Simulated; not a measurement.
Relaxed HgI₂ (space group P4_2/nmc):

```xyz
6
Lattice="4.4137 0.0000 0.0000 0.0000 4.4137 0.0000 0.0000 0.0000 12.3445" Properties=species:S:1:pos:R:3 pbc="T T T"
Hg     0.0000     0.0000     6.1723
Hg     2.2068     2.2068     0.0000
I      2.2068     0.0000     1.7801
I      2.2068     0.0000     7.9523
I      0.0000     2.2068     4.3922
I      0.0000     2.2068    10.5644
```

All values below come from PBE-D3(BJ) (plane waves to 420 eV, PAW, scalar-relativistic). k mesh 6×6×3 (Γ-centred), Fermi-Dirac smearing 0.05 eV. HgI2 was relaxed with its symmetry unable to fall. Spin-orbit coupling is left out, though Hg and I are heavy.

One atom of the cell was then moved (with its periodic images), all else fixed, and the forces (eV/Å) came out as:

| atom | Fx | Fy | Fz |
|---|---|---|---|
| Hg1 | -4.885 | 0.000 | -6.612 |
| Hg2 | 0.087 | 0.000 | 0.035 |
| I3 | -0.023 | 0.000 | 0.002 |
| I4 | 5.609 | 0.000 | 6.623 |
| I5 | -0.419 | 0.000 | -0.368 |
| I6 | -0.370 | 0.000 | 0.321 |

Task: Which atom was moved, and by which vector (Å)?

Result: I4, by (-0.85, 0.00, 0.00), 0.85 Å in all.

(A displaced cell: forces are minus the slopes of the energy, force constants its curvatures, and phonons follow from these.)
